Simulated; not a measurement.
The relaxed structure here is a generated cell of GaIr: the first start was made by a random draw of sites in a space group, and the end was not matched to a known phase here, so it may be hypothetical.

A relaxed structure of GaIr. Computed with PBE (plane waves to 420 eV, PAW, scalar-relativistic).

```
CELL_PARAMETERS angstrom
      5.44225     0.00000     0.00000
     -2.72112     4.71312     0.00000
      0.00000     0.00000     4.09068
ATOMIC_POSITIONS crystal
  Ga 0.33333 0.66667 0.50000
  Ga 0.66667 0.33333 0.50000
  Ga 0.00000 0.00000 0.00000
  Ir 0.50000 0.00000 0.00000
  Ir 0.00000 0.50000 0.00000
  Ir 0.50000 0.50000 0.00000
```

Determine the symmetry and give the standard cell with its independent sites.

Space group P6/mmm (No. 191); a = b = 5.442 Å, c = 4.091 Å, α = β = 90.00°, γ = 120.00°

| atom | site | symmetry | x | y | z |
|---|---|---|---|---|---|
| Ga | 2d | -6m2 | 0.3333 | 0.6667 | 0.5000 |
| Ga | 1a | 6/mmm | 0.0000 | 0.0000 | 0.0000 |
| Ir | 3f | mmm | 0.0000 | 0.5000 | 0.0000 |

This is the AFLOW prototype AB_hP6_191_f_ad (B35, as in CoSn).

Give the shortest distances between elements (the closest pairs, up to four, under 3.6 Å).

Ga–Ir 2.58 Å; Ir–Ir 2.72 Å; Ga–Ga 3.14 Å.

| Quantity | Value |
|---|---|
| Volume per atom | 17.49 Å³ |
| Density | 12.44 g/cm³ |
| Band gap | zero (metallic) |
| Density of states at the Fermi level | about 0.83 states/eV/atom (0.05 eV Fermi–Dirac broadening, 10×10×11 k-mesh) |

No spin polarisation in the result.

The run could not lose the symmetry of its start, so the end can be a saddle point.
